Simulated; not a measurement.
## PtPb, single run

The command:

```bash
dft run input.yaml --threads 1 --pin off --max-ram 2560MiB --backend cpu --events-out ev --progress --plain --runs-dir out
```

Input:

```yaml
crystal:
  lattice:
    - [2.125244, 3.681028, 0.0]
    - [-2.125244, 3.681028, 0.0]
    - [0.0, 0.0, 5.623117]
  atoms:
    - { symbol: Pt, position: [0.0, 0.0, 0.0] }
    - { symbol: Pt, position: [0.0, 0.0, 0.5] }
    - { symbol: Pb, position: [0.33333, 0.33334, 0.25] }
    - { symbol: Pb, position: [0.66666, 0.66667, 0.75] }
  symmetry: { tolerance: 0.0003 }
kpoints:
  mp_grid: { grid: [5, 5, 3], shift: [0, 0, 0] }
magnetization:
  spin_polarized: false
scf:
  occupations: { method: fermi_dirac, width: 0.1 }
hamiltonian:
  pseudopotentials: { kind: paw }
  xc: r2scan
  hubbard: { sites: [{ species: Pt, l: d, u_eff: 4.0 }], double_counting: amf }
basis:
  ecutwfc: 500
output:
  forces: true
  stress: true
  eigenvalues: true
```

Origin of the cell: a known structure type with other elements, at an estimated volume, so it need not be a known compound.

Output (shortened):

```
SCF iter   1: F=—  HF=-48916.503190 eV  Δρ=3.29e-2  dr2=6.94e-1  dr2_τ=2.03e-2
SCF iter   2: F=—  HF=-48916.582067 eV  Δρ=1.90e-2  dr2=2.33e-1  dr2_τ=1.52e-2
SCF iter   3: F=—  HF=-48916.677534 eV  Δρ=7.48e-3  dr2=4.50e-2  dr2_τ=8.98e-3
SCF iter   4: F=—  HF=-48916.678041 eV  Δρ=1.29e-3  dr2=1.43e-3  dr2_τ=1.92e-4
SCF iter   5: F=—  HF=-48916.679062 eV  Δρ=4.84e-4  dr2=2.14e-4  dr2_τ=3.94e-6
SCF iter   6: F=—  HF=-48916.679232 eV  Δρ=8.20e-5  dr2=7.15e-6  dr2_τ=1.03e-7
SCF iter   7: F=—  HF=-48916.679230 eV  Δρ=1.99e-5  dr2=3.19e-7  dr2_τ=1.32e-8
SCF iter   8: F=-48916.679230 eV  HF=-48916.679230 eV  Δρ=3.70e-6  dr2=9.44e-9  dr2_τ=7.91e-10
SCF 1 converged in 8 iterations: F = -48916.679230 eV  dr2 = 9.44e-9
SCF converged after 8 iterations
Free energy (F): -48916.679230 eV
Harris-Foulkes:  -48916.679230 eV  (|F-HF|=5.12e-9)
Internal energy: -48916.650135 eV  (E = F + TS)
E sigma→0 (E₀):  -48916.664683 eV
Entropy (-TS):   -0.029095 eV (-7.274 meV/atom)
Fermi energy:    15.283368 eV
--- Per-component energies (eV) ---
  E_band       = -541.297341
  E_kinetic    = 1862.003687
  E_local      = -6121.533213  (includes V_loc(G=0)·N_el)
  E_nonlocal   = 1108.221050
  E_hartree    = 2405.463563
  E_xc         = -915.437200
  E_vxc        = -964.864621  (∫ρ·V_xc dr)
  E_hubbard    = -0.105906  (on-site DFT+U / exact-exchange correction)
  E_vhub       = -0.211806  (the Hubbard potential's part of the band-sum identity)
  E_paw        = -39838.380601  (= ΣΔE_a)
  E_vpaw       = -1300.642467  (= ΣTr[D̂ρ^β])
  E_aug_tail   = 0.000329  (compensation charges beyond the density's cutoff)
  E_vtau       = 64.803405  (kinetic-family band-sum trace: ∫τ·v_τ [+ j·A + Jᵃ·Aᵃ] dr)
  E_ewald      = -7418.349861
  E_core_change = 1.468016  (= ΣΔE_core)
  E_smearing   = -0.029095  (= −TS)
  Σ components = -48916.679230   (vs F -48916.679230, Δ=0.00e0)
DFT+U double counting: amf (around mean field; hamiltonian.hubbard.double_counting)
--- Forces (eV/Å), atoms counted from 1 ---
  atom   1  Pt    -0.000000    -0.000000     0.000000
  atom   2  Pt    -0.000000    -0.000000    -0.000000
  atom   3  Pb    -0.000000    -0.000000     0.000000
  atom   4  Pb     0.000000     0.000000     0.000000
  max |Σ_I F_I| component: 9.25e-18 eV/Å
--- Stress (GPa, compression-positive) ---
        2.254033       0.000000       0.000000
        0.000000       2.254033       0.000000
        0.000000       0.000000      -0.770721
  P = ⅓ Tr σ = 1.2458 GPa (12.458 kbar)
Occupation matrices written to <dir>
```

Caveats: no moments, though an odd count or open d shells may carry them; no spin-orbit coupling, though heavy elements are present; the k mesh is coarse if the cell is a metal.

Time: 9.2 s on 1 thread of Arm Neoverse V1, on a shared host, peak memory 0.57 GiB, from the program's own first density.
